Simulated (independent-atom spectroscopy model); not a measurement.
**Microprobe k-ratios of ScFeGe**

Material: ScFeGe, density 5.821 g/cm³ (from a DFT-relaxed cell). Simulated microprobe data: single-scattering Monte Carlo (8000 tracks, Dirac elastic cross sections, Joy-Luo stopping), k-ratios against notional pure-element standards, absorption on the way out, no fluorescence or Coster-Kronig feeding. H to Be give no line.

Beam 25 keV at normal incidence, take-off angle 40°.

```csv
line,mass share (%),k-ratio,k / mass fraction,escaping fraction,mean depth (nm)
Sc Kα,25.9,0.245,0.94,0.84,680
Fe Kα,32.2,0.314,0.97,0.91,630
Ge Lα,41.9,0.184,0.44,0.22,760
```

Run: 0.85 s of CPU time on 1 thread of Intel(R) Xeon(R) Processor @ 2.60GHz (shared host), peak memory 0.87 GiB. The time includes the standards where they had not yet been cached.
